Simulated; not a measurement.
This is a known allotrope of Zr, reached from a generated start. Known forms of Zr include space group No. 194.

The end point of a relaxation of Zr. Space group Im-3m (No. 229), bcc (W type). Level of theory: r2SCAN (plane waves to 500 eV, PAW, scalar-relativistic).

```cif
data_Zr2
_chemical_formula_sum 'Zr2'
_space_group_name_H-M_alt 'Im-3m'
_space_group_IT_number 229
_space_group_name_Hall '-I 4 2 3'
_cell_length_a 3.57984
_cell_length_b 3.57984
_cell_length_c 3.57984
_cell_angle_alpha 90.000
_cell_angle_beta 90.000
_cell_angle_gamma 90.000
loop_
_atom_site_label
_atom_site_type_symbol
_atom_site_symmetry_multiplicity
_atom_site_Wyckoff_symbol
_atom_site_fract_x
_atom_site_fract_y
_atom_site_fract_z
_atom_site_occupancy
Zr1 Zr 2 a 0.00000 0.00000 0.00000 1
```
(The calculation used a cell of 1 atom; values per cell refer to that cell.)

```json
{
  "volume_per_atom": "22.94 Å³",
  "band_gap": "zero (metallic)",
  "Density of states at the Fermi level": "about 1.8 states/eV/atom (0.05 eV Fermi–Dirac broadening, 18×18×18 k-mesh)",
  "shortest_distances": "Zr–Zr 3.10 Å",
  "k-mesh": "18×18×18"
}
```

Band energies at high-symmetry points (eV from the Fermi level; labels of this space group; no spin-orbit coupling), from −5 eV up to 3.6 eV:

```json
[
 {"point": "Γ", "energies": "1.32 1.32 1.32"},
 {"point": "H", "energies": "-2.78 -2.78"},
 {"point": "N", "energies": "-2.95 -0.63 1.57"},
 {"point": "P", "energies": "-0.58 -0.58 -0.58"}
]
```

The run was done without spin polarisation.

The run could not lose the symmetry of its start. Bcc Zr is the high-temperature phase; in a static calculation it is held by symmetry and is not a true minimum.
